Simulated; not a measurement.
Here is the system:

hypothetical Ga (diamond), conventional cell a = 5.8843 Å, b = 5.8843 Å, c = 5.8843 Å, α = 90.00°, β = 90.00°, γ = 90.00°. The calculation uses the primitive cell of 2 atoms, to which meshes and values per cell refer.

The volume is varied about the relaxed value V₀ at fixed cell shape. Symmetry pins the atoms to their sites.

The numbers are results of PBE (plane waves to 420 eV, PAW, scalar-relativistic), not measurements. k mesh 14×14×14 (Γ-centred), Fermi-Dirac smearing 0.05 eV. E stands for the smeared free energy. Stress and pressure are positive under compression. Ga was placed on the diamond prototype; in this space group it isn't among the measured cells at hand, so it is a hypothetical phase, unless it forms under other conditions. Ga was relaxed with its symmetry unable to fall. The zero of ΔE is the relaxed starting cell.

The scan covers V/V₀ from 0.940 to 1.060 in 13 points.

Question: What is ΔE at V/V₀ = 0.940?

Answer: 11 meV/atom.

Question: What pressure does the cell carry at V/V₀ = 0.940?

Answer: 2.5 GPa.

(A scan under strain: stresses follow from slopes of the energy per volume, elastic moduli from its curvatures.)
